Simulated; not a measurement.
# PbF: balancing the decomposition

All numbers below come from DFT PBE, scalar-relativistic, plane waves, PAW. All cells share a 420 eV cutoff and Γ-centred k meshes spaced at most about 0.3 Å⁻¹ (about 0.25 or finer for metals, 2π included). No spin polarisation.

Energies over the elements count from the elements' standard structures at the same level (F₂ as a molecule), with no fitted energy shifts.

These are static total energies at zero pressure. These runs have no spin–orbit coupling, which can matter for Pb. In PbF R-3m an odd number of electrons in the primitive cell allows no gap without spin; a larger cell or a magnetic state could open one.

A trial structure of PbF (reached from: GeTe type (R3m), changed on relaxing; relaxed: space group R-3m (No. 166), a = 3.366 Å, c = 12.250 Å) has a formation energy of -1.448 eV/atom. At its composition the lowest mixture among the elements and 3 reference phases computed alike (others may be missing) consists of these:

```json
{"phase": "Pb (solid)", "source": "element", "ΔE_f (eV/atom)": "-0.007"}
{"phase": "PbF2 (Fm-3m)", "source": "Materials Project", "ΔE_f (eV/atom)": "-2.371"}
```

The lowest database cell of Pb (-0.007) lies slightly below the reference, hence the non-zero entry.

Problem. Write the balanced decomposition and find its energy per atom, per formula unit and per mole of formula units.

Solution. Balancing Pb and F gives 2 PbF → Pb + PbF2. The left side holds 4 atoms, and the products take 1/4 (Pb) and 3/4 (PbF2) of them. The mixture therefore lies at 1/4 × (-0.007) + 3/4 × (-2.371) = -1.780 eV/atom. The reaction energy is -1.780 − (-1.448) = -0.332 eV/atom. Times 2 atoms that is -0.664 eV per PbF, and times 96.485 it is -64 kJ per mole of PbF. Decomposition is downhill, so the trial structure is unstable against this mixture.
